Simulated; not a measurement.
**Polymorphs of K₂FeO₃**

These are results of DFT PBE, scalar-relativistic, plane waves, PAW, not measurements. All cells share a 420 eV cutoff and Γ-centred k meshes spaced at most about 0.3 Å⁻¹ (about 0.25 or finer for metals, 2π included). Spin is collinear in cells that carry moments; the others ran without spin or lost their moments.

The zero of energy is the elements' standard structures at the same level (O₂ as a molecule); no fitted shifts are applied.

All energies are static (0 K, no zero-point motion). The comparison covers the computed candidates alone. Kohn–Sham gaps at this level usually fall short of measured ones. In such compounds of Fe a zero gap at this level may well be an artefact, since no Hubbard U is applied. The magnetic state reached may not be the lowest.

Invented guesses were relaxed alike, and ends that match in structure, energy and magnetic state were merged. ΔE counts from the first row. Coordination counts O atoms around Fe and K (those within 1.25 times the shortest such distance or 1.15 times the sum of covalent radii; a plus sign parts nearer from farther groups; the shortest distance is added where it is long for a bond; a slash parts the counts of unlike sites). The ends were matched against large subsets of the Crystallography Open Database and the Materials Project, so a missing match doesn't prove that a structure is unreported.

```csv
#,reached from,type and space group,atoms,Å³/atom,coordination,ΔE (meV/atom),gap on mesh (eV),moments,in databases
1,"a relaxed cell, shaken at random and relaxed again",Amm2 (No. 38),6,21.1,"K 5, Fe 4",0,0.22,"parallel, 2.6 μB",no match
2,random cell,Cmmm (No. 65),12,21.8,"K 4+2, Fe 4",138,0.00,"opposed, 2.3 μB",no match
3,random cell,Cmmm (No. 65),6,20.6,"K 6, Fe 4",209,0.00,none,no match
4,random cell,P-6m2 (No. 187),6,30.0,"K 6/12 from 4.3 Å, Fe 3",387,0.70,"parallel, 1.4 μB",no match
5,random cell,P-6m2 (No. 187),6,14.4,"K 6, Fe 6",537,0.00,"opposed, unequal moments (Fe +3.7, O +0.4, O -0.9 μB)",no match
```

The lowest: Space group Amm2 (No. 38), orthorhombic, a = 3.480 Å, b = 10.008 Å, c = 7.275 Å. K has 5 O at 2.66–2.73 Å and 2 Fe at 3.39 Å; around Fe lie 2 O at 1.75 Å, 2 O at 1.89 Å and 4 K at 3.39 Å; O on a site of symmetry m is surrounded by 1 Fe at 1.75 Å and 4 K at 2.66–2.70 Å; around O on a site of symmetry mm2 lie 2 Fe at 1.89 Å and 2 K at 2.73 Å. Its energy over the elements is −1.375 eV/atom. A negative formation energy is needed for stability but isn't enough: competing phases decide. An observed structure of this formula, if there is one, may be missing.

Space group Amm2 (No. 38). a = 3.480 Å, b = 10.008 Å, c = 7.275 Å, α = 90.00°, β = 90.00°, γ = 90.00°
```
atom  site  symmetry       x       y       z
   K    4d       m..  0.0000  0.7286  0.6936
  Fe    2b       mm2  0.5000  0.0000  0.5512
   O    4e       m..  0.5000  0.8399  0.4540
   O    2a       mm2  0.0000  0.0000  0.6533
```

The second: Space group Cmmm (No. 65), orthorhombic, a = 7.534 Å, b = 9.454 Å, c = 3.674 Å. K is surrounded by 4 O at 2.69 Å, 2 O at 3.02 Å and 4 Fe at 3.54 Å; Fe is surrounded by 4 O at 1.78–1.84 Å and 8 K at 3.54 Å; O on a site of symmetry mmm has 2 Fe at 1.84 Å, 4 O at 2.56 Å and 4 K at 3.02 Å; O on a site of symmetry m2m has 1 Fe at 1.78 Å, 2 O at 2.56 Å and 4 K at 2.69 Å. Counting O atoms around Fe and K, the first has K 5, Fe 4 and the second has K 4+2, Fe 4. Cells relaxed within their symmetry can be saddle points. Some structure types and database cells were kept out of the candidates from the start, so a known form may be missing.
